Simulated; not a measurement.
ZnF2 (rutile, P4_2/mnm) at seven volumes, PBE (plane waves, PAW), shape and atoms relaxed at each. One row is withheld.

| V (Å³/atom) | P (GPa) | gap on the k-mesh (eV) |
|---|---|---|
| 11.099 | ? | ? |
| 11.465 | 6.90 | 3.56 |
| 11.831 | 3.12 | 3.54 |
| 12.197 | 0.00 | 3.53 |
| 12.563 | -2.49 | 3.49 |
| 12.929 | -4.36 | 3.47 |
| 13.295 | -5.58 | 3.47 |

**Question.** Fit the shown pressures and predict the withheld one.

**Answer.** P = (3/2)B₀(x^(7/2) − x^(5/2))[1 + (3/4)(B′ − 4)(x − 1)] with x = (V₀/V)^(2/3). Least squares on the six rows gives V₀ = 12.192 Å³/atom, B₀ = 90.5 GPa, B′ = 7.38. At V = 11.099, x = 1.0646 and P = 11.94 GPa. The run itself gave 11.43 GPa.

**Question.** Do the same for the gap.

**Answer.** A parabola in y = ln(V/V₀) gives E_g = 3.52 + (-0.7)y + (1)y² eV; at y = -0.0939 that is 3.59 eV. The run gave 3.60 eV.

The cell was relaxed with PBE under the symmetry of its start.

Potentials: the later of the program's two PAW sets.
